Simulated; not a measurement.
Relaxed-ion elastic tensor of SiGe3 in space group P-4m2 (No. 115; Si on 1a, Ge on 2g, Ge on 1c) in GPa (Voigt order), PBEsol (plane waves, PAW); density 4.64 g/cm³, 22.00 Å³ per atom.

```
 154  22.3  48.5   0.0   0.0   0.0
22.3   154  48.5   0.0   0.0   0.0
48.5  48.5   126   0.0   0.0   0.0
 0.0   0.0   0.0  64.9   0.0   0.0
 0.0   0.0   0.0   0.0  64.9   0.0
 0.0   0.0   0.0   0.0   0.0  39.7
```

Is the crystal mechanically stable?

Yes: the smallest eigenvalue of C is 39.7 GPa.

Work out the Voigt, Reuss and Hill averages.

K_V = 74.7, K_R = 74.7, K_H = 74.7; G_V = 54.8, G_R = 51.6, G_H = 53.2 GPa.

Give Young's modulus, Poisson's ratio, Pugh's ratio and the universal anisotropy index.

E = 9KG/(3K + G) = 129 GPa; ν = 0.21; K/G = 1.40 (brittle by the Pugh limit of 1.75); A_U = 5G_V/G_R + K_V/K_R − 6 = 0.31.

Estimate the sound speeds and the Debye temperature.

v_l = √((K + 4G/3)/ρ) = 5600 m/s, v_t = √(G/ρ) = 3390 m/s, mean 3740 m/s; Θ = (h/k)(3n/4πV)^(1/3) v_m = 398 K.

Solve the Christoffel equation for the three sound speeds along x, y, z.

Eigenvalues of C_ijkl n_j n_l equal ρv². In km/s, slowest first: x 2.93, 3.74, 5.75; y 2.93, 3.74, 5.75; z 3.74, 3.74, 5.22.

How much does each axis shrink under pressure?

Linear compressibilities β_i = Σ_j S_ij (j = 1 to 3): x 4.4, y 4.4, z 4.5 per TPa.

The start of the workflow was typed in or built on a structure type; neither database checked (COD, Materials Project) lists it. Its standing as an ambient phase is unchecked. The PBEsol relaxation kept the symmetry of its start; of distortions, only those at the zone centre were tested.

Potentials: the earlier of the program's two PAW sets. The files were generated under PBE; for other functionals the program regenerates the frozen cores, and for LDA and PBEsol the local potential too.
